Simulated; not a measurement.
K2S (anti-fluorite, Fm-3m) at seven volumes, DFT-PBEsol with PAW potentials, scaled uniformly. One row is withheld.

```json
[
 {"V (Å³/atom)": "29.937", "P (GPa)": "2.34", "gap on the k-mesh (eV)": "2.59"},
 {"V (Å³/atom)": "30.924", "P (GPa)": "1.43", "gap on the k-mesh (eV)": "2.51"},
 {"V (Å³/atom)": "31.911", "P (GPa)": "?", "gap on the k-mesh (eV)": "?"},
 {"V (Å³/atom)": "32.898", "P (GPa)": "0.01", "gap on the k-mesh (eV)": "2.35"},
 {"V (Å³/atom)": "33.885", "P (GPa)": "-0.55", "gap on the k-mesh (eV)": "2.28"},
 {"V (Å³/atom)": "34.871", "P (GPa)": "-1.02", "gap on the k-mesh (eV)": "2.21"},
 {"V (Å³/atom)": "35.858", "P (GPa)": "-1.42", "gap on the k-mesh (eV)": "2.15"}
]
```

Fit the shown pressures and predict the withheld one.

P = (3/2)B₀(x^(7/2) − x^(5/2))[1 + (3/4)(B′ − 4)(x − 1)] with x = (V₀/V)^(2/3). Least squares on the six rows gives V₀ = 32.910 Å³/atom, B₀ = 20.0 GPa, B′ = 4.43. At V = 31.911, x = 1.0208 and P = 0.66 GPa. The run itself gave 0.66 GPa.

Do the same for the gap.

A parabola in y = ln(V/V₀) gives E_g = 2.35 + (-2.4)y + (1)y² eV; at y = -0.0308 that is 2.43 eV. The run gave 2.43 eV.

The cell was relaxed with PBEsol under the symmetry of its start.

Potentials: the later of the program's two PAW sets.
